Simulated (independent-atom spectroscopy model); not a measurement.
Calculated: specular X-ray reflectivity by Parratt recursion with Névot-Croce roughness and Henke factors; no beam divergence or background; θ is the grazing angle of incidence, not 2θ. Photon energy 8047.8 eV (λ = 1.5406 Å).

Question: A film of CuO lies on Si (density 2.33 g/cm³, roughness 0.49 nm). What thickness, density and surface roughness give this curve?

(θ (°), log₁₀ R): (0.100, -0.01), (0.150, -0.01), (0.200, -0.01), (0.250, -0.05), (0.300, -0.16), (0.350, -0.45), (0.400, -1.12), (0.450, -2.24), (0.500, -1.85), (0.550, -1.71), (0.600, -1.88), (0.650, -2.28), (0.700, -2.98), (0.750, -3.06), (0.800, -2.70), (0.850, -2.62), (0.900, -2.75), (0.950, -3.11), (1.000, -3.69), (1.050, -3.77), (1.100, -3.41), (1.150, -3.28), (1.200, -3.36), (1.250, -3.64), (1.300, -4.12), (1.350, -4.39), (1.400, -4.05), (1.450, -3.86), (1.500, -3.88), (1.550, -4.07), (1.600, -4.45), (1.650, -4.85), (1.700, -4.65), (1.750, -4.41), (1.800, -4.36), (1.850, -4.47), (1.900, -4.76), (1.950, -5.17), (2.000, -5.21), (2.050, -4.96), (2.100, -4.84), (2.150, -4.89), (2.200, -5.09), (2.250, -5.43), (2.300, -5.67), (2.350, -5.50), (2.400, -5.33), (2.450, -5.32), (2.500, -5.45), (2.550, -5.72), (2.600, -6.01), (2.650, -6.01), (2.700, -5.84), (2.750, -5.77), (2.800, -5.84), (2.850, -6.04), (2.900, -6.31), (2.950, -6.45), (3.000, -6.35), (3.050, -6.26)

Answer: The curve was made with thickness 13.6 nm, density 5.42 g/cm³ and roughness 0.39 nm. In a fit the fringe spacing fixes the thickness, the fringe contrast, and the critical angle where the film's is the higher one, the density, and the decay at high angle the roughness. Three successive clear minima on this grid, from 2.3° to 2.95°, give λ/(2Δsin θ) ≈ 14 nm without a refraction correction.
